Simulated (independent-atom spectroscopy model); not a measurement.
Model calculation of the refractive index n = 1 − δ + i β from Henke atomic scattering factors, independent atoms; the tables cover 30 eV to 30 keV.

The intended calculation: Cs₃LiBr₄, density 3.476 g/cm³, photon energy 1486.7 eV.

Problem. The run returned δ = 1.950e-01 and β = 6.583e-02. What was wrong with the input?

Solution. The density was typed in kg/m³, 1000 times too large, and δ and β scale with it. The sound input gives δ = 1.950e-04 and β = 6.583e-05. The typed input was:

```yaml
formula: Cs3LiBr4
density: 3476   # g/cm3
photon_energy: 1486.7   # eV
```
